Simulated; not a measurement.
ZnS:
Space group P6₃/mmc (No. 194); a = 3.590 Å, b = 3.590 Å, c = 5.880 Å, α = 90.00°, β = 90.00°, γ = 120.00°

```
atom  site  symmetry       x       y       z
----  ----  --------  ------  ------  ------
Zn      2a      -3m.  0.0000  0.0000  0.0000
S       2c      -6m2  0.3333  0.6667  0.2500
```

Relaxed at zero pressure with plane-wave PAW r²SCAN.

The volume is raised by 6 % and shape and atoms relax at that volume. What pressure results, and how do the axes share the change?

-5.0 GPa; a 2.0 %, b 2.0 %, c 1.8 %; the energy rises by 16 meV/atom.

The gap sampled on the k-mesh is 0.82 eV before. And after?

0.86 eV.

Give the new structure.


Space group P6₃/mmc (No. 194); a = 3.663 Å, b = 3.663 Å, c = 5.986 Å, α = 90.00°, β = 90.00°, γ = 120.00°

```tsv
atom	site	symmetry	x	y	z
Zn	2a	-3m.	0.0000	0.0000	0.0000
S	2c	-6m2	0.3333	0.6667	0.2500
```

The phase is kept; no other phase was compared at this pressure.

Space group P6_3/mmc (NiAs type). The start of the workflow was typed in or built on a structure type; neither database checked (COD, Materials Project) lists it. It is not the phase usual at ambient conditions (space group No. 186, 216). The r²SCAN relaxation kept the symmetry of its start; whether a distortion lowers the energy is not shown.

Potentials: the later of the program's two PAW sets.
